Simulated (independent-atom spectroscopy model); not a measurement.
# X-ray reflectivity of Si / Al₂O₃ / SiC

Simulated: specular X-ray reflectivity by Parratt recursion with Névot-Croce roughness and Henke factors; no beam divergence or background; θ is the grazing angle of incidence, not 2θ. Photon energy 10000 eV; layers from the top.

```tsv
layer	density (g/cm³)	thickness (nm)	roughness of its top (nm)
Si	2.13	3.63	0.1
Al₂O₃	3.44	6.88	0.48
SiC	3.21	substrate	0.89
```

```
θ (°)  log₁₀ R
  0.1    -0.01
 0.15    -0.01
  0.2    -0.03
 0.25    -1.08
  0.3    -1.73
 0.35    -2.35
  0.4    -2.97
 0.45    -3.49
  0.5    -3.70
 0.55    -3.76
  0.6    -3.78
 0.65    -3.75
  0.7    -3.70
 0.75    -3.66
  0.8    -3.66
 0.85    -3.70
  0.9    -3.77
 0.95    -3.87
    1    -3.97
 1.05    -4.08
  1.1    -4.20
 1.15    -4.33
  1.2    -4.48
 1.25    -4.64
  1.3    -4.82
 1.35    -5.00
  1.4    -5.14
 1.45    -5.23
  1.5    -5.26
 1.55    -5.27
  1.6    -5.26
 1.65    -5.24
  1.7    -5.23
 1.75    -5.23
  1.8    -5.24
 1.85    -5.26
  1.9    -5.30
 1.95    -5.35
    2    -5.41
 2.05    -5.47
  2.1    -5.54
 2.15    -5.62
  2.2    -5.69
 2.25    -5.76
  2.3    -5.83
 2.35    -5.89
  2.4    -5.93
 2.45    -5.97
  2.5    -6.00
 2.55    -6.02
```

The reflectivity stays below one half from 0.25° on. Away from its ends the grid shows 2 minima deeper than 0.02 in log₁₀ R, and log₁₀ R is -6.0 at 2.55°.
